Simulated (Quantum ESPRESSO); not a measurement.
Field gradients of TiO₂ from a PBE PAW density (pw.x of a modified build of Quantum ESPRESSO, JTH datasets) with the all-electron reconstruction of Petrilli and co-workers, 22.5 Ha, k-mesh 4×6×3 through Γ:

```yaml
crystal:
  lattice:
    - [5.98683, 0.00000, 0.00000]
    - [0.00000, 3.77299, 0.00000]
    - [0.00000, 0.00000, 9.07315]
  atoms:
    - { symbol: Ti, position: [0.48787, 0.25000, 0.86415] }
    - { symbol: Ti, position: [0.51213, 0.75000, 0.13585] }
    - { symbol: Ti, position: [0.01213, 0.75000, 0.36415] }
    - { symbol: Ti, position: [0.98787, 0.25000, 0.63585] }
    - { symbol: O, position: [0.46232, 0.75000, 0.91832] }
    - { symbol: O, position: [0.53768, 0.25000, 0.08168] }
    - { symbol: O, position: [0.03768, 0.25000, 0.41832] }
    - { symbol: O, position: [0.96232, 0.75000, 0.58168] }
    - { symbol: O, position: [0.73610, 0.25000, 0.75453] }
    - { symbol: O, position: [0.26390, 0.75000, 0.24547] }
    - { symbol: O, position: [0.76390, 0.75000, 0.25453] }
    - { symbol: O, position: [0.23610, 0.25000, 0.74547] }
```
The cell comes from the Materials Project (a computed structure). It is TiO2 in Pnma; whether this form has been observed was not checked. Stability against distortions was not tested. The run has no spin polarisation.

Vzz is the sum of three terms, each taken along its main axis: the smooth valence density, the ions (nucleus and frozen core) with the augmentation charges of all other spheres, and the all-electron minus smooth density in the atom's own sphere. The split hangs on the datasets.  Cores are frozen. Against all-electron runs on small test molecules, this scheme's |Vzz| missed by −2 to +6 % on O. Ti had no test against all-electron runs.

```json
[
 {"site": "Ti (atoms 1, 2, 3, 4)", "smooth valence density": "0.061", "ions and other spheres": "-0.065", "own sphere": "[?]", "Vzz (a.u.)": "[?]"},
 {"site": "O1 (atoms 5, 6, 7, 8)", "smooth valence density": "0.462", "ions and other spheres": "-0.516", "own sphere": "[?]", "Vzz (a.u.)": "[?]"},
 {"site": "O2 (atoms 9, 10, 11, 12)", "smooth valence density": "-0.736", "ions and other spheres": "0.823", "own sphere": "[?]", "Vzz (a.u.)": "[?]"}
]
```

**Question.** What belongs in the gaps?

**Answer.** 
- Ti (atoms 1, 2, 3, 4), own sphere: 0.161
- Ti (atoms 1, 2, 3, 4), Vzz (a.u.): 0.156
- O1 (atoms 5, 6, 7, 8), own sphere: -0.122
- O1 (atoms 5, 6, 7, 8), Vzz (a.u.): -0.176
- O2 (atoms 9, 10, 11, 12), own sphere: 0.134
- O2 (atoms 9, 10, 11, 12), Vzz (a.u.): 0.221
